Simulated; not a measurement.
TiRe, DFT, PBE, PAW with the program's default frozen-core files, scalar-relativistic, run on 1 thread of AMD EPYC 9R45 96-Core Processor (Zen 5) on a shared host.

The cell is COD entry 1523516, as deposited and not checked against the literature; nothing was relaxed. The listed cell was then made from it by scaling, straining or moving an atom.

Command: `dft run input.yaml --threads 1 --pin off --max-ram 2048MiB --backend cpu --events-out ev --progress --plain --runs-dir out`

```yaml
crystal:
  lattice:
    - [3.118, 0.0, 0.0]
    - [0.0, 3.118, 0.0]
    - [0.0, 0.0, 3.118]
  atoms:
    - { symbol: Ti, position: [0.5, 0.5, 0.5] }
    - { symbol: Re, position: [0.009258499, 0.009258499, 0.009258499] }
kpoints:
  mp_grid: { grid: [13, 13, 13] }
scf:
  occupations: { method: fermi_dirac, width: 0.05 }
hamiltonian:
  xc: pbe
  pseudopotentials: { kind: paw }
output:
  forces: true
  stress: true
  eigenvalues: true
  efg: { contact_densities: true }
  write_density: true
  write_potential: true
  elf: true
  volumetric_format: npy
```

(1) How large is the problem that the program sets up?

(2) Estimate the wall time and the peak memory.

(3) And the same cell and mesh by full-potential LAPW, asked for forces, stress, eigenvalues, on the same hardware?

(4) And the same cell and mesh by all-electron PAW (datasets made for this crystal), asked for forces, stress, eigenvalues, efg, on the same hardware?

Results:

(1) 231 irreducible k-points, 619 plane waves at Γ, 18 bands.

(2) 4.7 s of wall time for 6 SCF iterations, with a peak of 0.54 GiB. Times on shared machines scatter by tens of per cent.

(3) 31 s, peak memory 0.75 GiB.

(4) 34 s, peak memory 1.4 GiB.
